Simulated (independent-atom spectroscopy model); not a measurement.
## X-ray reflectivity of Al₂O₃ / Sc / InP / MgO

Simulated: specular X-ray reflectivity by Parratt recursion with Névot-Croce roughness and Henke factors; no beam divergence or background; θ is the grazing angle of incidence, not 2θ. Photon energy 8047.8 eV; layers from the top.

```csv
layer,density (g/cm³),thickness (nm),roughness of its top (nm)
Al₂O₃,3.58,1.94,0.4
Sc,2.94,29.3,0.24
InP,4.49,5.85,0.33
MgO,3.58,substrate,0.59
```

(θ (°), log₁₀ R): (0.080, -0.01), (0.110, -0.02), (0.140, -0.03), (0.170, -0.04), (0.200, -0.06), (0.230, -0.13), (0.260, -1.03), (0.290, -0.73), (0.320, -1.53), (0.350, -1.45), (0.380, -1.33), (0.410, -1.81), (0.440, -2.32), (0.470, -1.82), (0.500, -1.86), (0.530, -2.42), (0.560, -2.65), (0.590, -2.23), (0.620, -2.27), (0.650, -2.70), (0.680, -2.97), (0.710, -2.67), (0.740, -2.63), (0.770, -2.85), (0.800, -3.14), (0.830, -3.11), (0.860, -2.99), (0.890, -3.01), (0.920, -3.19), (0.950, -3.46), (0.980, -3.42), (1.010, -3.24), (1.040, -3.27), (1.070, -3.57), (1.100, -3.87), (1.130, -3.56), (1.160, -3.43), (1.190, -3.62), (1.220, -4.10), (1.250, -4.00)

The reflectivity stays below one half from 0.26° on. Away from its ends the grid shows 9 minima deeper than 0.02 in log₁₀ R, and log₁₀ R is -4.0 at 1.25°. Above the critical angle this step would barely resolve the fastest fringes.
